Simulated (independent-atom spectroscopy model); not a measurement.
Calculated for a thin film: kinematic factor at the mean atomic weight, Rutherford cross section in the laboratory frame with L'Ecuyer screening, area = atoms × cross section. Energy loss, isotope splitting and nuclear resonances are left out, resolution is ideal, and atoms about as light as the ion give no peak. Conditions: 2 MeV ⁷Li ions, scattering angle 170°.

Problem. Which composition gives this spectrum?

```csv
energy (keV),relative intensity
309,5.3
1167,17.4
1636,100.0
```

In this model the signal per atom, relative to the largest, is 0.0132 for the peak at 309, 0.174 for the peak at 1167, 1.00 for the peak at 1636.

A. La₂Cr₂O₅
B. LaCrO₃
C. LaCrO₄
D. La₂CrO₆

Solution. C. Assignments: 309 O, 1167 Cr, 1636 La. Intensity over signal per atom gives O 5.3/0.0132 ≈ 400, Cr 17.4/0.174 ≈ 100, La 100.0/1.00 ≈ 100, in the ratio 4 : 1 : 1.
